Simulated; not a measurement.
Geometry optimisation: input, command and trajectory.

```yaml
crystal:
  lattice:
    - [4.0432823315, 0.0, 0.0]
    - [-2.0216411657, 3.5015852137, 0.0]
    - [0.0, 0.0, 5.7761181008]
  atoms:
    - { symbol: Hf, position: [0.0, 0.0, 0.0] }
    - { symbol: Hf, position: [0.0, 0.0, 0.5] }
    - { symbol: Cd, position: [0.3333333333, 0.6666666667, 0.25] }
    - { symbol: Cd, position: [0.6666666667, 0.3333333333, 0.75] }
basis:
  ecutwfc: 420
kpoints:
  mp_grid: { grid: [6, 6, 4] }
hamiltonian:
  xc: pbe
scf:
  occupations: { method: gaussian, width: 0.1 }
  lower_state_search: "off"
output:
  forces: true
  stress: true
  eigenvalues: true
relax:
  adjacent_minimum: "off"
  f_tol: 0.04
  max_steps: 70
  cell: { stress_tol: 0.4 }
```

```bash
dft run input.yaml --threads 1 --pin off --max-ram 2560MiB --backend cpu --events-out ev --progress --plain --runs-dir out
```

These are results of DFT PBE, scalar-relativistic, plane waves, PAW, not measurements.

Of 6 frames 6 are shown, positions in Å and forces in eV/Å; the SCF threshold varies from step to step. Steps run on the plane waves of an earlier cell, with a Pulay correction in the pressure. The basis is chosen afresh for the last frame, the zero of the energies, and at times for earlier ones too; energy and pressure step there, also at an unchanged geometry. Here that happened at step 6 (-4 meV/atom, 0.3 GPa); the frames before carry an error of that size.

```xyz
4
Lattice="4.0433 0.0000 0.0000 -2.0216 3.5016 0.0000 0.0000 0.0000 5.7761" Properties=species:S:1:pos:R:3:forces:R:3 pbc="T T T" step=1 free_energy_over_end_meV_per_atom=315.91 pressure_GPa=22.98
Hf    0.0000    0.0000    0.0000    0.0000    0.0000    0.0000
Hf    0.0000    0.0000    2.8881    0.0000    0.0000    0.0000
Cd    0.0000    2.3344    1.4440    0.0000    0.0000    0.0000
Cd    2.0216    1.1672    4.3321    0.0000    0.0000    0.0000
4
Lattice="4.2406 0.0000 0.0000 -2.1203 3.6725 0.0000 0.0000 0.0000 6.0452" Properties=species:S:1:pos:R:3:forces:R:3 pbc="T T T" step=2 free_energy_over_end_meV_per_atom=57.02 pressure_GPa=5.86
Hf    0.0000    0.0000    0.0000    0.0000    0.0000    0.0000
Hf    0.0000    0.0000    3.0226    0.0000    0.0000    0.0000
Cd    0.0000    2.4483    1.5113    0.0000    0.0000    0.0000
Cd    2.1203    1.2242    4.5339    0.0000    0.0000    0.0000
4
Lattice="4.3741 0.0000 0.0000 -2.1871 3.7881 0.0000 0.0000 0.0000 6.0042" Properties=species:S:1:pos:R:3:forces:R:3 pbc="T T T" step=3 free_energy_over_end_meV_per_atom=17.70 pressure_GPa=1.55
Hf    0.0000    0.0000    0.0000    0.0000    0.0000    0.0000
Hf    0.0000    0.0000    3.0021    0.0000    0.0000    0.0000
Cd    0.0000    2.5254    1.5011    0.0000    0.0000    0.0000
Cd    2.1871    1.2627    4.5032    0.0000    0.0000    0.0000
4
Lattice="4.5245 0.0000 0.0000 -2.2622 3.9183 0.0000 0.0000 0.0000 5.8128" Properties=species:S:1:pos:R:3:forces:R:3 pbc="T T T" step=4 free_energy_over_end_meV_per_atom=4.03 pressure_GPa=-0.57
Hf    0.0000    0.0000    0.0000    0.0000    0.0000    0.0000
Hf    0.0000    0.0000    2.9064    0.0000    0.0000    0.0000
Cd    0.0000    2.6122    1.4532    0.0000    0.0000    0.0000
Cd    2.2622    1.3061    4.3596    0.0000    0.0000    0.0000
4
Lattice="4.5100 0.0000 0.0000 -2.2550 3.9058 0.0000 0.0000 0.0000 5.8131" Properties=species:S:1:pos:R:3:forces:R:3 pbc="T T T" step=5 free_energy_over_end_meV_per_atom=3.65 pressure_GPa=-0.15
Hf    0.0000    0.0000    0.0000    0.0000    0.0000    0.0000
Hf    0.0000    0.0000    2.9066    0.0000    0.0000    0.0000
Cd    0.0000    2.6039    1.4533    0.0000    0.0000    0.0000
Cd    2.2550    1.3019    4.3599    0.0000    0.0000    0.0000
4
Lattice="4.5100 0.0000 0.0000 -2.2550 3.9058 0.0000 0.0000 0.0000 5.8131" Properties=species:S:1:pos:R:3:forces:R:3 pbc="T T T" step=6 free_energy_over_end_meV_per_atom=0.00 pressure_GPa=0.14
Hf    0.0000    0.0000    0.0000    0.0000    0.0000    0.0000
Hf    0.0000    0.0000    2.9066    0.0000    0.0000    0.0000
Cd    0.0000    2.6039    1.4533    0.0000    0.0000    0.0000
Cd    2.2550    1.3019    4.3599    0.0000    0.0000    0.0000
```

The start puts this composition into another compound's structure type, which needn't suit it. At the end the space group is P6_3/mmc (tolerance 0.05 Å).

The run took 37 s on 1 thread of Arm Neoverse V1 (shared host), peak memory 0.43 GiB.

The k mesh is coarse. Spin–orbit coupling is left out, which can shift energies with elements as heavy as these.